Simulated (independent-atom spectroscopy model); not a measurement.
## Sm₆Fe₂₃: electron backscattering and penetration

Material: Sm₆Fe₂₃, density 8.154 g/cm³ (from a DFT-relaxed cell). Monte Carlo simulation with 6000 electron tracks, free-atom Dirac elastic cross sections and the Joy-Luo stopping power; no straggling, secondaries or channelling.

Input settings:

```yaml
task: "sem"
elements: ["Sm", "Fe"]
counts: [6, 23]
density: 8.154   # g/cm^3
beam_energy: [3, 20, 25]   # keV
tilt: 45   # deg
```

Beam tilt 45° from the normal.

| beam (keV) | backscatter coefficient | mean exit energy / beam energy | depth holding 99 % of tracks (nm) | median deposition depth (nm) | radius holding 90 % of exits (nm) |
| --- | --- | --- | --- | --- | --- |
| 3 | 0.42 | 0.72 | 54 | 15 | 32 |
| 20 | 0.46 | 0.76 | 1100 | 300 | 630 |
| 25 | 0.46 | 0.76 | 1500 | 430 | 930 |

Run: 1.6 s of CPU time on 1 thread of Intel(R) Xeon(R) Processor @ 2.60GHz (shared host), peak memory 0.87 GiB.
